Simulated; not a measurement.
Relaxed-ion elastic tensor of Eu (bcc (W type), Im-3m) in GPa (Voigt order), DFT-PBE with PAW potentials; density 5.99 g/cm³, 42.12 Å³ per atom.

```csv
,1,2,3,4,5,6
1,15.1,13.3,13.3,0.0,0.0,0.0
2,13.3,15.1,13.3,0.0,0.0,0.0
3,13.3,13.3,15.1,0.0,0.0,0.0
4,0.0,0.0,0.0,16.5,0.0,0.0
5,0.0,0.0,0.0,0.0,16.5,0.0
6,0.0,0.0,0.0,0.0,0.0,16.5
```

### Question
Is the crystal mechanically stable?

### Answer
Yes: the smallest eigenvalue of C is 1.8 GPa.

### Question
Work out the Voigt and Reuss bounds. Is their mean of use?

### Answer
K_V = 13.9, K_R = 13.9; G_V = 10.2, G_R = 2.1 GPa. The bounds lie so far apart that a Hill average or a Debye temperature from it would say little.

Symmetry was held in the PBE relaxation. The final state is ferromagnetic, chosen from 3 collinear starts compared on coarse meshes (ties went to the first, and starts can fall back to one state), not a proven ground state. Textbook magnetic order: helical. Caveat: open 4f shells can settle in a state that is not the lowest. No Hubbard U is applied. As this level gives no gap, shear constants depend on the k-mesh and smearing (Fermi–Dirac, 0.1 eV here). Scalar-relativistic: spin–orbit coupling is off unless named, which matters more the heavier the elements.

Potentials: the later of the program's two PAW sets.
